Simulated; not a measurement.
Mn4N:
```yaml
crystal:
  lattice:
    - [3.68519, 0.00000, 0.00000]
    - [0.00000, 3.68519, 0.00000]
    - [0.00000, 0.00000, 3.68519]
  atoms:
    - { symbol: Mn, position: [0.00000, 0.00000, 0.00000] }
    - { symbol: Mn, position: [0.50000, 0.50000, 0.00000] }
    - { symbol: Mn, position: [0.00000, 0.50000, 0.50000] }
    - { symbol: Mn, position: [0.50000, 0.00000, 0.50000] }
    - { symbol: N, position: [0.50000, 0.50000, 0.50000] }
```

Relaxed with PBEsol. The run started spin-polarised and ended ferrimagnetic, with the corner Mn opposite to the three face-centre Mn and a net moment of 1.55 μB per cell. Special points in fractions of this cell's reciprocal vectors: Γ (0.000, 0.000, 0.000); X (0.000, 0.500, 0.000); M (0.500, 0.500, 0.000); R (0.500, 0.500, 0.500).

### Question
List the band energies nearest the Fermi level at these points for PBEsol (plane waves, PAW).

### Answer
In eV from the Fermi level; about four levels below and three above (degenerate sets whole), none deeper than 8.9 eV; points with the same levels are listed once.

```tsv
k	below	above
Γ ↑	-1.79 -1.79 -1.79 -0.35 -0.35	0.34 0.34 1.23 1.23 1.23
X ↑	-2.05 -2.05 -1.58 -0.70 -0.07	0.08 0.08 0.13
M ↑	-1.29 -1.29 -0.61 -0.61 -0.24	0.01 0.75 1.04
R ↑	-1.29 -1.29 -1.29 -0.49 -0.49 -0.49	0.17 0.17 0.17
Γ ↓	-1.35 -1.35 -1.35 -0.56 -0.56	0.95 0.95 0.95
X ↓	-1.00 -0.62 -0.62 -0.61	0.11 0.34 0.34
M ↓	-1.20 -0.53 -0.37 -0.24	0.91 0.91 1.07
R ↓	-0.93 -0.93 -0.31 -0.31 -0.31	0.86 0.86 0.86
```

Space group Pm-3m. The first step of the workflow began from a Materials Project structure, measured or hypothetical; the Crystallography Open Database copy checked does not list it. Whether it is the stable phase at ambient conditions was not checked. The PBEsol relaxation kept the symmetry of its start; whether a distortion lowers the energy is not shown. The final state is ferrimagnetic, chosen from 5 collinear starts compared on coarse meshes (ties went to the first, and starts can fall back to one state), not a proven ground state. The volume lies well below that of the usual cell of this phase: another minimum, or an error of the functional. No Hubbard U is applied.

Potentials: the later of the program's two PAW sets.
